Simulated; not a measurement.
# AcS (CsCl-type structure)

The computed numbers are results of PBE, scalar-relativistic (no spin polarisation) in a plane-wave PAW code at 600 eV, Γ-centred 4×4×7 mesh, 0.05 eV Gaussian smearing. The datasets are the program's generated set soft_2.

```xyz
8
Lattice="7.4252 0.0000 0.0000 0.0000 7.4252 0.0000 0.0000 0.0000 3.7126" Properties=species:S:1:pos:R:3 pbc="T T T"
Ac    0.0000    0.0000    0.0000
S     1.8563    1.8563    1.8563
Ac    0.0000    3.7126    0.0000
S     1.8563    5.5689    1.8563
Ac    3.7126    0.0000    0.0000
S     5.5689    1.8563    1.8563
Ac    3.7126    3.7126    0.0000
S     5.5689    5.5689    1.8563
```

The cell came from substitution into a structure type; whether the compound takes it is for experiment to say.

The cell above (space group Pm-3m at a tolerance of 0.05 Å) comes from a relaxation within its symmetry on a finer mesh. All atoms were then moved at random (spread 0.05 Å) and the cell was relaxed without symmetry at fixed volume.

A non-hydrostatic stress of up to 0.5 GPa remains in this cell.

Task: Does the structure survive?

Result: It returns: the energy ends 0.4 meV/atom under the undisturbed cell and space group Pm-3m is found again (tolerance 0.05 Å). The test covers only distortions that fit this cell.

| step (a selection, trial steps included) | E − E(end) (meV/atom) |
| --- | --- |
| 1 | 9.4 |
| 2 | 35.9 |
| 3 | 0.0 |
| 4 | 0.0 |

These numbers lack spin–orbit coupling. The k-mesh is coarse, so small energy differences aren't converged.

Wall time of the runs with 8 atoms in the input, where recorded: PBE single point, 37 s; PBE fixed-volume relaxation, 11 min. They ran on 2 threads of Arm Neoverse N1. Launch command: `dft run input.yaml --threads 2 --pin off --max-ram 3072MiB --backend cpu --events-out ev --progress --plain --runs-dir out`. This isn't a like-for-like benchmark. The hosts were shared, and the program was a development build.
